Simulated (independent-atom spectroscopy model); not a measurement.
# Ion backscattering of HfMnAl

Material: HfMnAl, density 8.651 g/cm³ (from a DFT-relaxed cell). Calculated for a thin film: kinematic factor at the mean atomic weight, Rutherford cross section in the laboratory frame with L'Ecuyer screening, area = atoms × cross section. Energy loss, isotope splitting and nuclear resonances are left out, resolution is ideal, and atoms about as light as the ion give no peak.

Conditions: 2 MeV ⁷Li ions, scattering angle 170°.

```
energy (keV)  assignment  relative intensity  kinematic factor  cross section (b/sr)
         695          Al                 2.9            0.3476                 0.435
        1201          Mn                11.9            0.6006                  1.78
        1711          Hf               100.0            0.8555                  15.0
```

Task: How do the shares of the listed intensity compare with the atomic fractions?

Result: Hf: 87.1 % of the intensity, 33.3 % of the atoms; Mn: 10.4 % of the intensity, 33.3 % of the atoms; Al: 2.5 % of the intensity, 33.3 % of the atoms. The Rutherford cross section grows roughly as Z².
